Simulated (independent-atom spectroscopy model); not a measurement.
**Mn₂Nb: electron backscattering and penetration**

Material: Mn₂Nb, density 7.568 g/cm³ (from a DFT-relaxed cell). Simulated by single-scattering Monte Carlo in a thick homogeneous target (6000 tracks per energy, so values carry statistical noise): Dirac partial-wave elastic cross sections of free atoms and continuous slowing down by the Joy-Luo formula, without straggling or secondary electrons. Tracks are followed down to 3 % of the beam energy or 100 eV, whichever is larger.

Beam tilt 45° from the normal.

```csv
beam (keV),backscatter coefficient,mean exit energy / beam energy,depth holding 99 % of tracks (nm),median deposition depth (nm),radius holding 90 % of exits (nm)
5,0.43,0.72,120,33,75
7,0.42,0.73,210,57,120
25,0.41,0.74,1700,470,1100
```

Run: 1.1 s of CPU time on 1 thread of Intel(R) Xeon(R) Processor @ 2.60GHz (shared host), peak memory 0.87 GiB.
